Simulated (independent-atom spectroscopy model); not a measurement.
**X-ray reflectivity of TiN / SrTiO₃**

Model calculation of the specular X-ray reflectivity by Parratt recursion with Névot-Croce roughness and Henke factors; no beam divergence or background; θ is the grazing angle of incidence, not 2θ. Photon energy 8047.8 eV; layers from the top.

```
 layer  density (g/cm³)  thickness (nm)  roughness of its top (nm)
   TiN             5.17            12.7                       0.55
SrTiO₃             5.12       substrate                       0.59
```

(θ (°), log₁₀ R): (0.100, -0.02), (0.150, -0.03), (0.200, -0.05), (0.250, -0.07), (0.300, -0.15), (0.350, -0.73), (0.400, -1.19), (0.450, -1.57), (0.500, -1.85), (0.550, -2.04), (0.600, -2.20), (0.650, -2.37), (0.700, -2.57), (0.750, -2.76), (0.800, -2.91), (0.850, -3.02), (0.900, -3.11), (0.950, -3.23), (1.000, -3.36), (1.050, -3.51), (1.100, -3.65), (1.150, -3.75), (1.200, -3.83), (1.250, -3.91), (1.300, -4.01), (1.350, -4.13), (1.400, -4.27), (1.450, -4.38), (1.500, -4.47), (1.550, -4.53), (1.600, -4.61), (1.650, -4.71), (1.700, -4.84), (1.750, -4.96), (1.800, -5.07), (1.850, -5.14), (1.900, -5.21), (1.950, -5.29), (2.000, -5.40), (2.050, -5.52), (2.100, -5.64), (2.150, -5.74), (2.200, -5.82), (2.250, -5.89), (2.300, -5.98), (2.350, -6.09), (2.400, -6.21), (2.450, -6.34), (2.500, -6.44), (2.550, -6.52)

The reflectivity stays below one half from 0.35° on. Away from its ends the grid shows no minima deeper than 0.02 in log₁₀ R, and log₁₀ R is -6.5 at 2.55°.
